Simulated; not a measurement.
Harmonic vibrational thermodynamics of ZrAl$_{3}$ (Cu3Au type, Pm-3m) at fixed volume, PBE in a plane-wave PAW code. The rows extrapolate the 0 K crystal and know nothing of melting or changes of phase.

```json
[
 {"T (K)": "50", "F_vib (meV/atom)": "41.7", "S (J/K per mol of atoms)": "1.0", "C_V (J/K per mol of atoms)": "3.2"},
 {"T (K)": "100", "F_vib (meV/atom)": "40.0", "S (J/K per mol of atoms)": "5.9", "C_V (J/K per mol of atoms)": "11.6"},
 {"T (K)": "200", "F_vib (meV/atom)": "___", "S (J/K per mol of atoms)": "17.1", "C_V (J/K per mol of atoms)": "___"},
 {"T (K)": "300", "F_vib (meV/atom)": "5.6", "S (J/K per mol of atoms)": "25.7", "C_V (J/K per mol of atoms)": "22.5"},
 {"T (K)": "400", "F_vib (meV/atom)": "-24.6", "S (J/K per mol of atoms)": "32.3", "C_V (J/K per mol of atoms)": "23.5"},
 {"T (K)": "600", "F_vib (meV/atom)": "___", "S (J/K per mol of atoms)": "42.1", "C_V (J/K per mol of atoms)": "___"},
 {"T (K)": "800", "F_vib (meV/atom)": "-197.2", "S (J/K per mol of atoms)": "49.1", "C_V (J/K per mol of atoms)": "24.6"},
 {"T (K)": "1000", "F_vib (meV/atom)": "___", "S (J/K per mol of atoms)": "54.6", "C_V (J/K per mol of atoms)": "___"}
]
```

Task: What belongs in the gaps?

Result: 
- 200, C_V (J/K per mol of atoms): 19.9
- 200, F_vib (meV/atom): 28.0
- 1000, F_vib (meV/atom): -304.8
- 1000, C_V (J/K per mol of atoms): 24.7
- 600, C_V (J/K per mol of atoms): 24.3
- 600, F_vib (meV/atom): -102.4

The first step of the workflow began from a Materials Project structure, measured or hypothetical; the Crystallography Open Database copy checked does not list it. COD files the formula under space group No. 139, so this cell is another polymorph or a model. With Zr and Al taken as one species the cell has the higher symmetry Fm-3m, so it may be an ordered model of a mixed-site phase. Its standing as an ambient phase is unchecked. Symmetry was held in the PBE relaxation; phonons on a q-mesh show no instability. The run is not spin-polarised. Scalar-relativistic: spin–orbit coupling is off unless named, which matters more the heavier the elements.

Potentials: the later of the program's two PAW sets.
